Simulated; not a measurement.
**Fe₂Pt₃ and its competing phases**

Level of theory: DFT PBE, scalar-relativistic, plane waves, PAW. All cells share a 420 eV cutoff and Γ-centred k meshes spaced at most about 0.3 Å⁻¹ (about 0.25 or finer for metals, 2π included). Spin is collinear.

Energies over the elements count from the elements' standard structures at the same level, with no fitted energy shifts.

Temperature and zero-point effects are left out. Spin–orbit coupling, which can matter for Pt, is left out. The magnetic state reached may not be the lowest.

The competitors are the elements and 4 reference phases of this chemical system (from databases or known types: Fe2Pt, Fe3Pt, FePt, FePt3), relaxed at the same level; other known phases may be missing.

The candidate was reached from: Fe and Pt ordered on bcc sites.

```
Fe Pt
1.0
    -1.61954    1.61954    7.00949
     1.61954   -1.61954    7.00949
     1.61954    1.61954   -7.00949
Fe Pt
2 3
Direct
  0.89668 0.89668 0.00000
  0.10332 0.10332 0.00000
  0.69306 0.69306 0.00000
  0.30694 0.30694 0.00000
  0.50000 0.50000 0.00000
```

Question: Is it stable, and against what?

Answer: Not stable. Its formation energy is -0.109 eV/atom. The lowest competing mixture at this composition is this:

| phase | space group | source | share of atoms | ΔE_f (eV/atom) |
| --- | --- | --- | --- | --- |
| FePt | P4/mmm (No. 123) | COD | 0.6000 | -0.229 |
| FePt3 | Pm-3m (No. 221) | Materials Project | 0.4000 | -0.194 |

The mixture lies at -0.215 eV/atom, and the candidate lies 106 meV/atom above it (105 meV/atom from unrounded values). The candidate matches no cell in the subsets of the Crystallography Open Database and the Materials Project at hand. It is metastable at best. Whether it is a true minimum wasn't tested by phonons. It carries parallel moments up to 3.1 μB.
